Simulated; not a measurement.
With PBEsol (plane waves, PAW), NbSiO in the tetragonal phase (P4/nmm; Nb on 2c, Si on 2a, O on 2c) relaxes to a = 3.246 Å, c = 6.881 Å. Its formation energy from the elements is -1.15 eV/atom, with no fitted shifts.

Electronic character: metallic (no gap). Gap from PBEsol with spin–orbit coupling: none (metallic). The magnetic state found is non-magnetic (starting moments vanished).

An equation-of-state fit gives a bulk modulus of 204 GPa.

The start of the workflow was typed in or built on a structure type; neither database checked (COD, Materials Project) lists it. Its standing as an ambient phase is unchecked. Symmetry was held in the PBEsol relaxation; its stability against distortions is not shown here. The workflow began spin-polarised and lost its moments. The references are the lowest solids computed at this level, not always the standard phases (solids in place of the gases). Scalar-relativistic: spin–orbit coupling is off unless named, which matters more the heavier the elements.

Potentials: the earlier of the program's two PAW sets. The files were generated under PBE; for other functionals the program regenerates the frozen cores, and for LDA and PBEsol the local potential too.
